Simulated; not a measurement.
ZrO$_{2}$:
```cif
data_O8Zr4
_chemical_formula_sum 'Zr4 O8'
_space_group_name_H-M_alt 'Pca21'
_space_group_IT_number 29
_space_group_name_Hall 'P 2c -2ac'
_cell_length_a 5.25661
_cell_length_b 5.05004
_cell_length_c 5.07030
_cell_angle_alpha 90.000
_cell_angle_beta 90.000
_cell_angle_gamma 90.000
loop_
_atom_site_label
_atom_site_type_symbol
_atom_site_symmetry_multiplicity
_atom_site_Wyckoff_symbol
_atom_site_fract_x
_atom_site_fract_y
_atom_site_fract_z
_atom_site_occupancy
Zr1 Zr 4 a 0.03135 0.26722 0.25268 1
O1 O 4 a 0.36716 0.07004 0.39133 1
O2 O 4 a 0.26795 0.53819 0.99999 1
```

Relaxed at zero pressure with PBEsol (plane waves, PAW).

The volume is raised by 3 % and shape and atoms relax at that volume. What pressure results, and how do the axes share the change?

-5.7 GPa; a 1.1 %, b 0.9 %, c 1.0 %; the energy rises by 6 meV/atom.

The gap sampled on the k-mesh is 3.87 eV before. And after?

3.83 eV.

Give the new structure.


Space group Pca2₁ (No. 29); a = 5.315 Å, b = 5.093 Å, c = 5.122 Å, α = 90.00°, β = 90.00°, γ = 90.00°

```csv
atom,site,symmetry,x,y,z
Zr,4a,1,0.0309,0.2657,0.2493
O,4a,1,0.3632,0.0638,0.3972
O,4a,1,0.2252,0.5333,0.4976
```

The phase is kept; no other phase was compared at this pressure.

Space group Pca2_1. The PBEsol relaxation kept the symmetry of its start. The run is not spin-polarised. Spin–orbit coupling is left out wherever it is not named.

Potentials: the later of the program's two PAW sets.
